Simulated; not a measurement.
**Is this In4Sb stable against decomposition?**

Computed with an electronic-structure code, DFT PBE, scalar-relativistic, plane waves, PAW. All cells share a 420 eV cutoff and Γ-centred k meshes spaced at most about 0.3 Å⁻¹ (about 0.25 or finer for metals, 2π included). No spin polarisation.

Formation energies are uncorrected and refer to the elements' standard structures at the same level.

All energies are static (0 K, no zero-point motion). These runs have no spin–orbit coupling, which can matter for Sb.

The competitors are the elements and 5 reference phases of this chemical system (from databases or known types: In2Sb, In3Sb, In5Sb3, InSb, InSb3), relaxed at the same level; other known phases may be missing.

The candidate was reached from: SnI4 type (P-43m).

```xyz
5
Lattice="5.5219 0.0000 0.0000 0.0000 5.5219 0.0000 0.0000 0.0000 5.5219" Properties=species:S:1:pos:R:3 pbc="T T T"
In    1.6691    1.6691    1.6691
In    3.8528    3.8528    1.6691
In    1.6691    3.8528    3.8528
In    3.8528    1.6691    3.8528
Sb    0.0000    0.0000    0.0000
```

Q: Is it stable, and against what?

A: Not stable. Its formation energy is 0.190 eV/atom. The lowest competing mixture at this composition is this:

```json
{"phase": "In", "space group": "-", "source": "element", "share of atoms": "0.6000", "ΔE_f (eV/atom)": "-0.0017"}
{"phase": "InSb", "space group": "F-43m (No. 216)", "source": "COD", "share of atoms": "0.4000", "ΔE_f (eV/atom)": "-0.128"}
```

The lowest database cell of In (-0.0017) lies slightly below the reference, hence the non-zero entry.

The mixture lies at -0.052 eV/atom, and the candidate lies 0.24 eV/atom above it. The candidate matches no cell in the subsets of the Crystallography Open Database and the Materials Project at hand. A phase this far over the hull is unlikely to be made.
